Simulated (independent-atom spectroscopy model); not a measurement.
## X-ray reflectivity of Ta / SiC

Simulated: specular X-ray reflectivity by Parratt recursion with Névot-Croce roughness and Henke factors; no beam divergence or background; θ is the grazing angle of incidence, not 2θ. Photon energy 8047.8 eV; layers from the top.

```
layer  density (g/cm³)  thickness (nm)  roughness of its top (nm)
   Ta            15.85            5.11                       0.61
  SiC             3.21       substrate                       0.32
```

```
θ (°)  log₁₀ R
  0.1    -0.02
 0.15    -0.02
  0.2    -0.04
 0.25    -0.05
  0.3    -0.12
 0.35    -0.19
  0.4    -0.27
 0.45    -0.36
  0.5    -0.48
 0.55    -0.61
  0.6    -0.77
 0.65    -0.96
  0.7    -1.17
 0.75    -1.42
  0.8    -1.71
 0.85    -2.06
  0.9    -2.51
 0.95    -3.20
    1    -4.43
 1.05    -3.49
  1.1    -3.05
 1.15    -2.84
  1.2    -2.75
 1.25    -2.72
  1.3    -2.73
 1.35    -2.78
  1.4    -2.87
 1.45    -2.98
  1.5    -3.13
 1.55    -3.31
  1.6    -3.54
 1.65    -3.81
  1.7    -4.16
 1.75    -4.55
  1.8    -4.78
 1.85    -4.63
  1.9    -4.41
 1.95    -4.26
    2    -4.17
 2.05    -4.12
```

The reflectivity stays below one half from 0.45° on. Away from its ends the grid shows 2 minima deeper than 0.02 in log₁₀ R, and log₁₀ R is -4.1 at 2.05°.
